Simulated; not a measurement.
Varying the input for MgAl$_{2}$C$_{2}$

The reference input for the program (plane-wave DFT with PAW):

```yaml
crystal:
  lattice:
    - [3.3770009576, 0.0, 0.0]
    - [-1.6885004788, 2.9245686179, 0.0]
    - [0.0, 0.0, 5.817]
  atoms:
    - { symbol: Mg, position: [0.0, 0.0, 0.0] }
    - { symbol: Al, position: [0.3333333333, 0.6666666667, 0.3773] }
    - { symbol: Al, position: [0.6666666667, 0.3333333333, 0.6227] }
    - { symbol: C, position: [0.3333333333, 0.6666666667, 0.7346] }
    - { symbol: C, position: [0.6666666667, 0.3333333333, 0.2654] }
basis:
  ecutwfc: 420
kpoints:
  mp_grid: { grid: [9, 9, 4] }
hamiltonian:
  xc: pbe
scf:
  occupations: { method: gaussian, width: 0.1 }
output:
  forces: true
  stress: true
  eigenvalues: true
```

Command:

```bash
dft run input.yaml --threads 1 --pin off --max-ram 1331MiB --backend cpu --events-out ev --progress --plain --runs-dir out
```

The run converges in 6 SCF iterations on 43 irreducible k-points: pressure 3.09 GPa, largest force 3.069 eV/Å, gap on the sampled k-points 1.63 eV.

Settings here are deliberately varied, not converged. Each trial's input is given as a difference from the reference's; energies are extrapolated to zero smearing where there is one, and pressure is positive in compression. Charged cells sit in a uniform background, and their pressures hang on that convention.

Trial 1:

```diff
 basis:
-  ecutwfc: 420
+  precision: f64
 kpoints:
-  mp_grid: { grid: [9, 9, 4] }
+  mp_grid: { grid: [3, 3, 1] }
+  band_path: { path: [[0, 0, 0], [0.5, 0, 0], [0.5, 0.5, 0.5]], npoints: 8 }
 hamiltonian:
-  xc: pbe
+  xc: revpbe
+  pseudopotentials: { kind: nc }
 scf:
-  occupations: { method: gaussian, width: 0.1 }
+  occupations: { method: cold }
+  n_extra_bands: 8
+magnetization:
+  spin_polarized: true
+  initial_magnetization: 6.0
```

The run converges in 17 SCF iterations on 3 irreducible k-points: at 1143 eV, the cutoff that these potentials take when none is typed, pressure 4.75 GPa, largest force 3.171 eV/Å, gap on the sampled k-points 2.14 eV, cell moment 0.00 μB. It warns that the starting moments were lost; that the state wasn't tested for a lower one. 

Trial 2 (origin moved):

```diff
 crystal:
   atoms:
-    - { symbol: Mg, position: [0.0, 0.0, 0.0] }
-    - { symbol: Al, position: [0.3333333333, 0.6666666667, 0.3773] }
-    - { symbol: Al, position: [0.6666666667, 0.3333333333, 0.6227] }
-    - { symbol: C, position: [0.3333333333, 0.6666666667, 0.7346] }
-    - { symbol: C, position: [0.6666666667, 0.3333333333, 0.2654] }
+    - { symbol: Mg, position: [0.115, 0.905, 0.199] }
+    - { symbol: Al, position: [0.4483333333, 1.5716666667, 0.5763] }
+    - { symbol: Al, position: [0.7816666667, 1.2383333333, 0.8217] }
+    - { symbol: C, position: [0.4483333333, 1.5716666667, 0.9336] }
+    - { symbol: C, position: [0.7816666667, 1.2383333333, 0.4644] }
 basis:
-  ecutwfc: 420
+  ecutrho_ratio: 12
 kpoints:
-  mp_grid: { grid: [9, 9, 4] }
+  mp_grid: { grid: [2, 6, 3] }
 hamiltonian:
-  xc: pbe
+  xc: blyp
 scf:
-  occupations: { method: gaussian, width: 0.1 }
+  occupations: { method: fermi_dirac, width: "100 K" }
+  n_extra_bands: 2
+  mixing: { beta: 0.68, ndim: 6, preconditioner: kerker_dos }
+  initial_density: { chi_scale: 0, normalization: atom }
+  max_iter: 60
```

The run converges in 9 SCF iterations on 15 irreducible k-points: pressure 5.30 GPa, largest force 3.153 eV/Å, gap on the sampled k-points 1.83 eV. It warns that the mesh lowers the symmetry. Forces of BLYP on these PAW sets can be off by 10 %.

Trial 3:

```diff
 basis:
-  ecutwfc: 420
+  ecutwfc: "30 Ry"
+  ecutrho_ratio: -4
 hamiltonian:
-  xc: pbe
+  xc: pw92
+  dispersion: rvv10
 scf:
+  max_iter: 82
```

The program refuses the input:

```text
Error: YAML parse error: error: line 14 column 18: invalid u32
```

Next try, with these keys changed back:

```diff
 basis:
-  ecutrho_ratio: -4
```

The program refuses the input:

```text
Error: inconsistent input (hamiltonian.dispersion, hamiltonian.xc): `dispersion: rvv10` has no canonical (b, C) pairing for the chosen semilocal exchange/correlation — only rPW86-x + PBE96-c (the original rVV10) and r²SCAN are tabulated
```

Next try, with these keys changed back:

```diff
 hamiltonian:
-  dispersion: rvv10
```

The run converges in 6 SCF iterations on 43 irreducible k-points: pressure -3.59 GPa, largest force 2.995 eV/Å, gap on the sampled k-points 1.61 eV. It warns that the cutoff lies under the recommended one, 420 eV for these potentials.

Trial 4:

```diff
 basis:
-  ecutwfc: 420
+  ecutwfc: "13 Ha"
 hamiltonian:
-  xc: pbe
+  xc: rpbe
 scf:
+  eigensolver: { kind: davidson, full_accuracy: true }
+  max_iter: 80
+  convergence: { dr2_threshold: "1e-8 eV" }
 output:
+  dos: { projected: true }
```

The run converges in 6 SCF iterations on 43 irreducible k-points: pressure 6.33 GPa, largest force 3.105 eV/Å, gap on the sampled k-points 1.64 eV. It warns that the cutoff lies under the recommended one, 420 eV for these potentials; that the SCF threshold is loose for the stress. Forces of RPBE on these PAW sets can be off by 10 %.

Trial 5 (volume scaled):

```diff
 crystal:
   lattice:
-    - [3.3770009576, 0.0, 0.0]
-    - [-1.6885004788, 2.9245686179, 0.0]
-    - [0.0, 0.0, 5.817]
+    - [3.3104077094, 0.0, 0.0]
+    - [-1.6552038547, 2.8668971732, 0.0]
+    - [0.0, 0.0, 5.7022908454]
 basis:
-  ecutwfc: 420
+  ecutwfc: 300
+  xc_grid: 2
 kpoints:
-  mp_grid: { grid: [9, 9, 4] }
+  mp_grid: { grid: [6, 6, 4] }
 hamiltonian:
-  xc: pbe
+  xc: rpbe
 scf:
+  mixing:
+    algorithm: anderson
+    ndim: 2
+    preconditioner: local_kerker
+    globalisation: backtrack
+  initial_density: { chi_scale: 0, normalization: atom }
+  max_iter: 100
```

The run converges in 14 SCF iterations on 24 irreducible k-points: pressure 16.45 GPa, largest force 3.494 eV/Å, gap on the sampled k-points 1.72 eV. It warns that the cutoff lies under the recommended one, 420 eV for these potentials.

Trial 6:

```diff
 basis:
-  ecutwfc: 420
+  ecutwfc: "21 Ry"
 kpoints:
+  band_path: { path: [[0, 0, 0], [0.5, 0, 0], [0.5, 0.5, 0.5]], npoints: 8 }
```

The run converges in 6 SCF iterations on 43 irreducible k-points: energy 104 meV per atom above the reference, pressure 2.57 GPa, largest force 3.051 eV/Å, gap on the sampled k-points 1.63 eV. It warns that the cutoff lies under the recommended one, 420 eV for these potentials.

Trial 7:

```diff
 kpoints:
-  mp_grid: { grid: [9, 9, 4] }
+  mp_grid: { kspacing: 0.4 }
 hamiltonian:
-  xc: pbe
+  xc: pbesol
 scf:
-  occupations: { method: gaussian, width: 0.1 }
+  occupations: { method: fermi_dirac, width: "600 K" }
+relax:
+  adjacent_minimum: "off"
+  f_tol: 0.005
+  max_steps: 10
```

The relaxation ends after 5 steps and 30 SCF iterations, 96.8 meV per atom in free energy under its start, at 11.49 Å³/atom: pressure -0.94 GPa, gap on the sampled k-points 1.72 eV. It warns that the SCF threshold is loose for the stress.

Trial 8:

```diff
 crystal:
+  symmetry: { tolerance: 0.01 }
 basis:
-  ecutwfc: 420
+  ecutwfc: "15 Ha"
 hamiltonian:
+  dispersion: none
```

The run converges in 6 SCF iterations on 43 irreducible k-points: pressure 3.10 GPa, largest force 3.069 eV/Å, gap on the sampled k-points 1.63 eV. It warns that the cutoff lies under the recommended one, 420 eV for these potentials.

Trial 9:

```diff
+total_charge: 0.25
 hamiltonian:
-  xc: pbe
+  xc: pw92
```

The run converges in 7 SCF iterations on 43 irreducible k-points: pressure 1.21 GPa (with the neutralising background of the charged cell), largest force 2.987 eV/Å, no gap.

Trial 10:

```diff
 kpoints:
-  mp_grid: { grid: [9, 9, 4] }
+  mp_grid: { grid: [6, 6, 2] }
```

The run converges in 6 SCF iterations on 14 irreducible k-points: energy 0.01 meV per atom below the reference, pressure 3.03 GPa, largest force 3.068 eV/Å, gap on the sampled k-points 1.70 eV.

Cost: 11 of the runs behind this (inputs of 5 atoms) needed 0.93 to 8 s of wall time each (median 1.9 s), on one thread (processor not recorded). Among them: PBE single point (4 runs), 0.93 to 2 s each; BLYP single point, 1.9 s; RPBE single point (2 runs), 1.6 to 4 s each; PBEsol relaxation, 5.3 s; revPBE single point, 8 s. The times give a sense of scale, and aren't a controlled comparison. The program was a development build.
